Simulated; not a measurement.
Consider the following.

Si₃N₄:
```cif
data_N8Si6
_chemical_formula_sum 'Si6 N8'
_space_group_name_H-M_alt 'P 1'
_space_group_IT_number 1
_cell_length_a 5.46604
_cell_length_b 5.46604
_cell_length_c 5.46604
_cell_angle_alpha 60.000
_cell_angle_beta 60.000
_cell_angle_gamma 60.000
loop_
_space_group_symop_operation_xyz
  'x, y, z'
loop_
_atom_site_label
_atom_site_type_symbol
_atom_site_fract_x
_atom_site_fract_y
_atom_site_fract_z
_atom_site_occupancy
Si1 Si 0.62500 0.62500 0.62500 1
Si2 Si 0.12500 0.62500 0.62500 1
Si3 Si 0.62500 0.12500 0.62500 1
Si4 Si 0.62500 0.62500 0.12500 1
Si5 Si 0.25000 0.25000 0.25000 1
Si6 Si 0.00000 0.00000 0.00000 1
N1 N 0.86757 0.86757 0.86757 1
N2 N 0.39729 0.86757 0.86757 1
N3 N 0.86757 0.39729 0.86757 1
N4 N 0.86757 0.86757 0.39729 1
N5 N 0.38243 0.38243 0.38243 1
N6 N 0.85271 0.38243 0.38243 1
N7 N 0.38243 0.85271 0.38243 1
N8 N 0.38243 0.38243 0.85271 1
```

This is the r²SCAN-relaxed structure.

Q: All from the unnamed program at the r²SCAN level (PAW), unless another level is named. Give the electronic dielectric constant ε∞ (DFPT).

A: 4.90.

Q: Predict the Born charges (a third of the trace).

A: Si +3.58 to +3.68, N -2.73 e.

Q: And the Bader charges?

A: Si +3.15 to +3.21, N -2.39 e.

Q: What about the static dielectric constant ε0 (ions relaxed, cell fixed)?

A: 12.0.

Space group Fd-3m. The cell was relaxed with r²SCAN under the symmetry of its start; phonons on a q-mesh show no instability.

Potentials: the later of the program's two PAW sets.
